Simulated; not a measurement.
# AcC (antiNiAs structure)

Computed with an electronic-structure code (plane waves, PAW, 600 eV cutoff): PBE, scalar-relativistic, no spin polarisation, 10×10×6 k-mesh, Gaussian smearing of 0.05 eV. The datasets are the program's generated set soft_2.

```
Ac C
1.0
     3.96897    0.00000    0.00000
    -1.98449    3.43723    0.00000
     0.00000    0.00000    6.46381
Ac C
2 2
Direct
  0.33333 0.66667 0.25000
  0.66667 0.33333 0.75000
  0.00000 0.00000 0.00000
  0.00000 0.00000 0.50000
```

The start was a prototype's sites filled with these elements, not a measured cell.

The cell has space group P6_3/mmc (read at 0.01 Å). In it the stress is 0.01, 0.01, 0.01, 0.00, 0.00, 0.00 GPa and the largest force component 0.000 eV/Å. Each change below starts from this cell, without further relaxation. Stress is in GPa, positive in compression, in the order xx, yy, zz, yz, xz, xy; energies are counted from the cell above and are free energies with the smearing's entropy, which match forces and stress in a metal.

One atom was moved along a Cartesian axis, and these forces appeared. Which atom, and about how far?
| atom | Fx (eV/Å) | Fy | Fz |
| --- | --- | --- | --- |
| Ac1 | 0.000 | 0.000 | -1.759 |
| Ac2 | 0.000 | 0.000 | 1.283 |
| C3 | 0.000 | 0.000 | 0.118 |
| C4 | 0.000 | 0.000 | 0.358 |

Atom 1 (Ac) is moved by 0.20 Å along z; the energy changes by 180.6 meV per cell.

What happens when atom 3 (C) is moved by 0.20 Å along x?

The energy changes by 64.0 meV per cell, and the force on it along the shift is -0.628 eV/Å (−F/u = 3.14 eV/Å²). Stress: 0.31, 0.34, 0.64, -0.42, 0.00, 0.00.
```
atom  Fx (eV/Å)      Fy      Fz
 Ac1      0.336  -0.065   0.091
 Ac2      0.336   0.065  -0.091
  C3     -0.628   0.000   0.000
  C4     -0.044   0.000   0.000
```
In a harmonic crystal the energy would rise by −½F·u = ½ × 3.14 × 0.20² eV = 62.8 meV, which matches.

A single strain component, atoms carried along, gave the stress 0.01, 0.02, 0.01, 0.00, 0.00, -0.32. Which component, and about how large?

An engineering strain of 1 % in xy; the energy changes by 0.9 meV per cell.

What stress follows from an engineering strain of -1 % in zz, atoms carried along?

0.50, 0.50, 1.58, 0.00, 0.00, 0.00 GPa; the energy changes by 4.4 meV per cell.
The change of the stress over the strain gives a clamped-atom stiffness of about 157 GPa for this component, a secant value that lies under the elastic constant in tension and over it in compression, by several per cent for each per cent of strain.
In a harmonic crystal the energy would rise by V(½Cε² − σ₀ε), with σ₀ the stress of the unstrained cell, = 4.4 meV, which matches.

All atoms and the cell are disturbed at random:
```xyz
4
Lattice="3.9721 0.0130 0.0146 -1.9748 3.4350 -0.0502 0.0237 -0.0807 6.4295" Properties=species:S:1:pos:R:3 pbc="T T T"
Ac    0.0019    2.2985    1.5809
Ac    2.0104    1.1196    4.8613
C     0.0141   -0.0699   -0.0210
C     0.0066   -0.0213    3.1874
```
Give the energy change, the stress and the forces.

42.4 meV per cell; stress 0.22, 0.41, 1.05, 1.15, -0.24, -0.17 GPa.
```
atom  Fx (eV/Å)      Fy      Fz
 Ac1      0.071  -0.157   0.234
 Ac2     -0.004  -0.285  -0.519
  C3     -0.053   0.383   0.160
  C4     -0.014   0.059   0.126
```

All atoms and the cell are disturbed at random:
```
CELL_PARAMETERS angstrom
3.98642 -0.01828 0.02455
-2.00904 3.41776 -0.02190
0.03998 -0.01810 6.35992
ATOMIC_POSITIONS crystal
Ac 0.33797 0.63044 0.22263
Ac 0.62281 0.39991 0.78977
C 0.96766 0.97169 0.99484
C 0.07156 0.99795 0.49276
```
Give the energy change, the stress and the forces.

1332.6 meV per cell; stress 3.18, 7.27, 8.53, 3.40, -3.16, 2.70 GPa.
| atom | Fx (eV/Å) | Fy | Fz |
| --- | --- | --- | --- |
| Ac1 | -0.884 | 0.527 | 3.220 |
| Ac2 | 1.021 | -1.589 | -3.857 |
| C3 | 0.015 | 1.196 | 0.887 |
| C4 | -0.151 | -0.135 | -0.250 |

Scalar-relativistic only: spin–orbit splittings of the heavy atoms' levels are missing.

Cost: 7 timed runs behind this (PBE single point; inputs of 4 atoms) needed 2.9 to 22 s of wall time each (median 11 s), on 2 threads (processor not recorded). Launch command: `dft run input.yaml --threads 2 --pin off --max-ram 3072MiB --backend cpu --events-out ev --progress --plain --runs-dir out`. The program was a development build.
